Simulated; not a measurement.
Ni: collinear spin orders tried at one geometry (relaxed with PBEsol), each a single point on a k-mesh of 19×19×19 (A) or 16×16×8 (B) and not all checked for lower states; arrows give the direction of each atom's spin.

A (↑):
```yaml
crystal:
  lattice:
    - [-1.22174, 1.22174, 1.73020]
    - [1.22174, -1.22174, 1.73020]
    - [1.22174, 1.22174, -1.73020]
  atoms:
    - { symbol: Ni, position: [0.00000, 0.00000, 0.00000] }
```

B (↑ ↓):
```yaml
crystal:
  lattice:
    - [2.11808, 1.22174, 0.00000]
    - [-2.11808, 1.22174, 0.00000]
    - [-1.41727, 0.00000, 3.99204]
  atoms:
    - { symbol: Ni, position: [0.00000, 0.00000, 0.00000] }
    - { symbol: Ni, position: [0.50000, 0.50000, 0.50000] }
```

Problem. Put the candidates in order of energy, lowest first, for plane-wave PAW PBEsol.

Solution. A (0 meV/atom), B (51 meV/atom)

Space group I4/mmm: fcc (Cu type) with a very slight tetragonal distortion. The cell was relaxed with PBEsol under the symmetry of its start. Both orders kept moments: about 0.63 μB per cell in A, and about ±0.24 μB on the atoms in B. Textbook magnetic order: ferromagnetic.

Potentials: the earlier of the program's two PAW sets. The files were generated under PBE; for other functionals the program regenerates the frozen cores, and for LDA and PBEsol the local potential too.
